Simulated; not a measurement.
Unnamed-code input:

Unnamed-code input:
```yaml
crystal:
  lattice:
    - [3.092784383, 0.0, 0.0]
    - [-1.5463921915, 2.6784298441, 0.0]
    - [0.0, 0.0, 5.0648155936]
  atoms:
    - { symbol: Li, position: [0.3333333333, 0.6666666667, 0.25] }
    - { symbol: Li, position: [0.6666666667, 0.3333333333, 0.75] }
kpoints:
  mp_grid: { grid: [15, 15, 8] }
  band_path:
    path:
      - [[0.0, 0.0, 0.0], [0.5, 0.0, 0.0], [0.3333333333, 0.3333333333, 0.0], [0.0, 0.0, 0.0], [0.0, 0.0, 0.5], [0.5, 0.0, 0.5], [0.3333333333, 0.3333333333, 0.5], [0.0, 0.0, 0.5]]  # Γ-M-K-Γ-A-L-H-A
      - [[0.5, 0.0, 0.5], [0.5, 0.0, 0.0]]  # L-M
      - [[0.3333333333, 0.3333333333, 0.5], [0.3333333333, 0.3333333333, 0.0]]  # H-K
    npoints: 12
hamiltonian:
  xc: r2scan
  pseudopotentials: { kind: paw }
scf:
  n_extra_bands: 8
  convergence: { dr2_threshold: 0.0000000001 }
  occupations: { method: gaussian, width: 0.1 }
checkpoint: { write: metal.run }
output:
  forces: true
  stress: true
  eigenvalues: true
  cutoff_correction: 700 eV
  dos:
    e_range: [-15.0, 12.0]
    de: 0.05
    nscf_kmesh: { grid: [23, 23, 12] }
    projected: { site_lists: { cell: [Li] } }
```

Output (shortened):

```
Pseudopotentials: kind: paw
Pseudopotential: Li, paw, valence charge 3
Functional definition: r2SCAN
Crystal: 2 atoms, lattice volume = 41.956 Å³
Basis set: ecut = 500 eV, 1099 PW (Γ), exchange–correlation on 96×96×160 points (64 copies of the dense FFT grid, shifted against one another)
Bands: 11, of which v1, the nominal top of the filled ones, is band 3 counted from 1 (2 counted from 0)
Symmetry: 24 space group operations
Space group: P63/mmc (ITA 194), of the structure as read, at distance tolerance 3.5e-5 Å
k-points: 135 of 1800
Initial wavefunctions: pseudopotential atomic-orbital guess
Eigensolver: davidson
Functional: x = r2scan, c = r2scan; τ floored in thin density (d = 2e-4 eV/Å³)
SCF iter   1: F=—  HF=-410.271220 eV  |F-HF|=—  |Δ(HF+E_count)|=         —  Δρ=2.25e-3  dr2=7.15e-4  dr2_τ=6.35e-4  ethr=1.77e-3  ⟨swp⟩=4.9  Hψ=8404  notcnv=0  defer=23
all-band conjugate gradients solve this SCF's bands
preconditioner: auto → none
SCF iter   2: F=—  HF=-410.270839 eV  |F-HF|=—  |Δ(HF+E_count)|=   3.82e-4  Δρ=1.19e-3  dr2=2.53e-4  dr2_τ=1.75e-5  ethr=1.19e-5  ⟨swp⟩=2.0  Hψ=3754  notcnv=0  defer=296
SCF iter   3: F=—  HF=-410.270949 eV  |F-HF|=—  |Δ(HF+E_count)|=   1.10e-4  Δρ=1.37e-4  dr2=7.07e-6  dr2_τ=6.76e-7  ethr=4.21e-6  ⟨swp⟩=2.0  Hψ=1601  notcnv=0  defer=296
SCF iter   4: F=—  HF=-410.270954 eV  |F-HF|=—  |Δ(HF+E_count)|=   5.26e-6  Δρ=1.26e-5  dr2=4.77e-8  dr2_τ=5.79e-9  ethr=1.18e-7  ⟨swp⟩=2.1  Hψ=1598  notcnv=0  defer=296
SCF iter   5: F=—  HF=-410.270954 eV  |F-HF|=—  |Δ(HF+E_count)|=   3.85e-8  Δρ=2.11e-6  dr2=9.91e-10  dr2_τ=9.67e-11  ethr=7.96e-10  ⟨swp⟩=2.0  Hψ=1616  notcnv=0  defer=296
SCF iter   6: F=-410.270954 eV  HF=-410.270954 eV  |F-HF|=2.61e-12  |Δ(HF+E_count)|=   5.29e-9  Δρ=2.51e-7  dr2=3.22e-11  dr2_τ=1.09e-12  ethr=1.67e-12  ⟨swp⟩=7.7  Hψ=5603  notcnv=0
SCF 1 converged in 6 iterations: F = -410.270954 eV  dr2 = 3.22e-11
NSCF: frozen V_eff on 111 k-points
NSCF: frozen V_eff on 392 k-points
SCF converged after 6 iterations
Free energy (F): -410.270954 eV
Harris-Foulkes:  -410.270954 eV  (|F-HF|=2.61e-12)
Internal energy: -410.266061 eV  (E = F + TS)
E sigma→0 (E₀):  -410.268508 eV
Entropy (-TS):   -0.004893 eV (-2.446 meV/atom)
Estimated correction to a cutoff of 700 eV: -0.000374 eV
Fermi energy:    0.966262 eV
--- Per-component energies (eV) ---
  E_band       = -189.787419
  E_kinetic    = 42.257774
  E_local      = -266.628007  (includes V_loc(G=0)·N_el)
  E_nonlocal   = -66.654502
  E_hartree    = 79.288471
  E_xc         = -19.180057
  E_vxc        = -27.327502  (∫ρ·V_xc dr)
  E_paw        = -43.634201  (= ΣΔE_a)
  E_vpaw       = -31.667055  (= ΣTr[D̂ρ^β])
  E_aug_tail   = -0.000202  (compensation charges beyond the density's cutoff)
  E_vtau       = 1.655111  (kinetic-family band-sum trace: ∫τ·v_τ [+ j·A + Jᵃ·Aᵃ] dr)
  E_ewald      = -135.715337
  E_smearing   = -0.004893  (= −TS)
  E_closure    =  0.000000  (closes the sum)
  Σ components = -410.270954   (vs F -410.270954, Δ=0.00e0)
  [band-id]    e_kinetic+e_local+e_nonlocal+2·e_hartree+e_vxc+e_vpaw+e_augmentation_tail+e_vtau = -189.787441   (vs E_band -189.787419, Δ=-2.22e-5)
--- Forces (eV/Å), atoms counted from 1 ---
  atom   1  Li     0.00000000     0.00000000     0.00000000
  atom   2  Li     0.00000000     0.00000000     0.00000000
  max |Σ_I F_I| component: 1.16e-18 eV/Å
--- Stress (GPa, compression-positive) ---
       -0.000428       0.000000       0.000000
        0.000000      -0.000428       0.000000
        0.000000       0.000000      -0.000041
  P = ⅓ Tr σ = -0.0003 GPa (-0.003 kbar)
  The stress holds the Pulay correction. Without it, at fixed plane waves, as pw.x and ABINIT print it: P = -0.0040 GPa
  The stress includes an estimate of the error left by incomplete SCF convergence (largest component  0.0000 GPa …
--- Band table (eV; the first three rows and the last of 135) ---
  k-point 0: bands = ["-47.1903", "-47.1738", "-2.9168", "0.9650", "3.9356", "14.4566", "14.4566", "15.8588", "15.8588", "16.5814", "18.6140"]
  k-point 1: bands = ["-47.1897", "-47.1744", "-2.8408", "0.5408", "4.5361", "14.5309", "14.5309", "15.4794", "15.8762", "15.8762", "19.1957"]
  k-point 2: bands = ["-47.1879", "-47.1762", "-2.6130", "-0.2553", "5.8592", "13.5033", "14.7467", "14.7467", "15.8832", "15.8832", "19.1651"]
  k-point 134: bands = ["-47.1695", "-47.1695", "3.3060", "3.3060", "3.9007", "3.9007", "7.5067", "7.5067", "13.6944", "13.6944", "16.5677"]
  band table: 11 of 11 bands, residual norms ≤ 1.0e-3 eV
```

Cost: around 8 core-seconds (rough) on shared cores.

Space group P6_3/mmc (hcp (Mg type)). A made-up cell: these elements were put on the sites of a structure type; the Crystallography Open Database files this formula in space group No. 194, but the cells were not matched. It is not the phase usual at ambient conditions (space group No. 229). Symmetry was held in the r²SCAN relaxation; of distortions, only those at the zone centre were tested. Axis ratios of metals converge slowly with the k-mesh, so a and c are less sure than the volume.

Potentials: the later of the program's two PAW sets.

The unnamed code is a plane-wave DFT program.
